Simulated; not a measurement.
GaRh3C:
```
CELL_PARAMETERS angstrom
      4.01431     0.00000     0.00000
      0.00000     4.01431     0.00000
      0.00000     0.00000     4.01431
ATOMIC_POSITIONS crystal
  Ga 0.00000 0.00000 0.00000
  Rh 0.00000 0.50000 0.50000
  Rh 0.50000 0.00000 0.50000
  Rh 0.50000 0.50000 0.00000
  C  0.50000 0.50000 0.50000
```

Relaxed with r²SCAN.

Question: Map the electron localisation function on the plane through (0.000, 0.000, 0.000) spanned by u = [1, 0, 0] and v = [0, 1, 1] in lattice vectors, from the unnamed program at the r²SCAN level (PAW).

Answer: x is the fraction of u, y of v (the angle between them is 90°; rows are the nearest grid lines); atoms in the plane: Ga at (0.00, 0.00), Rh at (0.00, 0.50), C at (0.50, 0.50).
```
|@ .:::--:::::--:::. @|
|...::---:::::---::...|
|...:----:::::----:...|
|:--------:::--------:|
|--------:::::--------|
|------:::::::::------|
|-----:::::-:::::-----|
|---:::--==+==--:::---|
|++=-::-+*****+-::-=++|
|**+=::=*#####*=::=+**|
|##*+--+##*+*##+--+*##|
|###*=-+#*-.-*#+-=*###|
|###*=-+#*-.-*#+-=*###|
|##*+--+##*+*##+--+*##|
|**+=::=*#####*=::=+**|
|++=-::-+*****+-::-=++|
|---:::--==+==--:::---|
|-----:::::-:::::-----|
|------:::::::::------|
|--------:::::--------|
|:--------:::--------:|
|...:----:::::----:...|
|...::---:::::---::...|
|@ .:::--:::::--:::. @|
```
Scale: ten equal steps from -0.102 (start of ' ') to 0.997 (end of '@'), in the order ' .:-=+*#%@'; x runs from 0.000 to 1.00, y from 0.000 (bottom) to 1.00 (top). ELF lies between 0 and 1 by definition; the negative values right beside the sharp spike at the Ga nucleus are a numerical artefact.

The density is the valence pseudo-density with augmentation charge, so density and ELF within about 1 Å of a nucleus are not all-electron values.

Space group Pm-3m (anti-perovskite). The start of the workflow was typed in or built on a structure type; neither database checked (COD, Materials Project) lists it. Whether it is the stable phase at ambient conditions was not checked. The r²SCAN relaxation kept the symmetry of its start; whether a distortion lowers the energy is not shown. No spin polarisation was allowed.

Potentials: the earlier of the program's two PAW sets. The files were generated under PBE; for other functionals the program regenerates the frozen cores, and for LDA and PBEsol the local potential too.
